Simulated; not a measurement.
Question: Each is relaxed and computed with DFT-r²SCAN with PAW potentials. Which is the only metal?
A) SiO2, P3_121 (Si on 3a, O on 6c)
B) HfSiO4, I4_1/amd (Hf on 4a, Si on 4b, O on 16h)
C) LaOF, R-3m (La on 6c, O on 6c, F on 6c)
D) LaSi, Cmcm (La on 4c, La on 4c, Si on 8f)

Answer: D, LaSi, Cmcm (La on 4c, La on 4c, Si on 8f). LaSi: metal; HfSiO4: gap 6.00 eV (indirect); LaOF: gap 4.67 eV; SiO2: gap 6.60 eV (indirect). Standing as an ambient phase not checked: LaSi, Cmcm (La on 4c, La on 4c, Si on 8f); LaOF, R-3m (La on 6c, O on 6c, F on 6c). All cells were relaxed under the symmetry of their starts (and spin orders); stability against distortions was not tested throughout. Rows with no word on spin ran without spin polarisation. Scalar-relativistic: spin–orbit coupling is off unless named, which matters more the heavier the elements.

Potentials: the earlier of the program's two PAW sets. The files were generated under PBE; for other functionals the program regenerates the frozen cores, and for LDA and PBEsol the local potential too.
